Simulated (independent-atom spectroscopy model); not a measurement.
## X-ray reflectivity of GaAs / GaN

Model calculation of the specular X-ray reflectivity by Parratt recursion with Névot-Croce roughness and Henke factors; no beam divergence or background; θ is the grazing angle of incidence, not 2θ. Photon energy 8047.8 eV; layers from the top.

```
layer  density (g/cm³)  thickness (nm)  roughness of its top (nm)
 GaAs             5.09            8.28                       0.97
  GaN             6.15       substrate                       0.84
```

(θ (°), log₁₀ R): (0.100, -0.01), (0.150, -0.01), (0.200, -0.02), (0.250, -0.03), (0.300, -0.07), (0.350, -0.98), (0.400, -1.97), (0.450, -1.98), (0.500, -2.00), (0.550, -2.11), (0.600, -2.29), (0.650, -2.53), (0.700, -2.82), (0.750, -3.16), (0.800, -3.54), (0.850, -3.83), (0.900, -3.92), (0.950, -3.91), (1.000, -3.92), (1.050, -3.99), (1.100, -4.12), (1.150, -4.31), (1.200, -4.57), (1.250, -4.90), (1.300, -5.30), (1.350, -5.67), (1.400, -5.79), (1.450, -5.73), (1.500, -5.69), (1.550, -5.73), (1.600, -5.84), (1.650, -6.02), (1.700, -6.27), (1.750, -6.61), (1.800, -7.06), (1.850, -7.66), (1.900, -8.08), (1.950, -7.86), (2.000, -7.69), (2.050, -7.67), (2.100, -7.74), (2.150, -7.90), (2.200, -8.14), (2.250, -8.47), (2.300, -8.91)

The reflectivity stays below one half from 0.35° on. Away from its ends the grid shows 2 minima deeper than 0.02 in log₁₀ R, and log₁₀ R is -8.9 at 2.3°.
